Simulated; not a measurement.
Sn3Ge (P-4m2), relaxed with PBE (plane waves, PAW): a = b = 4.5490 Å, c = 6.4545 Å, α = β = γ = 90.00°.

| Quantity | Result |
|---|---|
| ΔH_f (eV/atom) | 0.03 |

Q: The same phase is relaxed and computed with PBEsol in the same code. What are the cell and these values now?

A: a = 4.472 Å, b = 4.472 Å, c = 6.347 Å, α = 90.00°, β = 90.00°, γ = 90.00°.

ΔH_f (eV/atom): 0.06

Typed or built starts, not in the databases checked: Sn3Ge, P-4m2 (Ge on 1a, Sn on 2g, Sn on 1c). All cells were relaxed under the symmetry of their starts (and spin orders); stability against distortions was not tested throughout. Spin–orbit coupling is left out wherever it is not named.

Potentials: the earlier of the program's two PAW sets. The files were generated under PBE; for other functionals the program regenerates the frozen cores, and for LDA and PBEsol the local potential too.

The program is a plane-wave DFT code.

Formation energies count from the lowest solids of the elements computed at the same level, not from gases.
